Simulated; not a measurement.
Simulated. Plane-wave DFT: an element X is put into a periodic supercell of the crystal below and the atoms relax. X is one of the candidates, and is told by the neutral defect's formation energy over the elements (uncorrected), its moments where the run had spin, and its relaxed neighbours, eight at most.

```
cell
1.0
     2.1424   -5.0225    0.0000
     2.1424    5.0225    0.0000
     0.0000    0.0000    8.3254
Cd La Pd
4 2 2
Direct
  0.6449 0.3551 0.0489
  0.3551 0.6449 0.9511
  0.6449 0.3551 0.4511
  0.3551 0.6449 0.5489
  0.0646 0.9354 0.7500
  0.9354 0.0646 0.2500
  0.2191 0.7809 0.2500
  0.7809 0.2191 0.7500
```

| quantity | value |
| --- | --- |
| host atoms in supercell | 32 |
| functional | PBEsol |
| wave cutoff | 420 eV |
| k mesh | 3, 3, 2 |
| k shift | 0, 0, 0.5 mesh steps |
| gaussian smearing | 0.05 eV |
| start displacement | 0.05 angstrom |
| electrons started on | no chosen atoms |
| candidate elements | Ca, Sr, Y, Ba, Gd, Lu |
| found formation energy | 0.294 eV |
| found largest move from host sites | 0.151 angstrom |

```json
{"supercell vector": "A", "supercell times a (host cell vectors)": "-2", "supercell times b (host cell vectors)": "-2", "supercell times c (host cell vectors)": "0"}
{"supercell vector": "B", "supercell times a (host cell vectors)": "1", "supercell times b (host cell vectors)": "1", "supercell times c (host cell vectors)": "-1"}
{"supercell vector": "C", "supercell times a (host cell vectors)": "1", "supercell times b (host cell vectors)": "-1", "supercell times c (host cell vectors)": "0"}
```

| change element | change kind | change place a (host cell vectors) | change place b (host cell vectors) | change place c (host cell vectors) |
| --- | --- | --- | --- | --- |
| X | on Cd | 0.6449 | -0.6449 | -0.9511 |

| found neighbour element | found neighbour distance (angstrom) |
| --- | --- |
| Pd | 2.748 |
| Pd | 2.748 |
| Pd | 2.787 |
| Cd | 3.126 |
| Cd | 3.126 |
| Cd | 3.128 |
| Cd | 3.212 |
| La | 3.336 |

Question: Which element is X?

Answer: Lu.

Caveats: one random start near the defect, so other minima are possible; the supercell is small.

Wall time of the runs: PBEsol single point (32 atoms), 11 s; PBEsol cell relaxation (8 atoms), 47 s; PBEsol relaxation (32 atoms), 6.9 min. They ran on 8 threads of Arm Neoverse V2. Launch command: `dft run input.yaml --threads 8 --pin off --max-ram 14336MiB --backend cpu --events-out ev --progress --plain --runs-dir out`. The times give a sense of scale, and aren't a controlled comparison. The machines were shared with other jobs. The program was a development build.
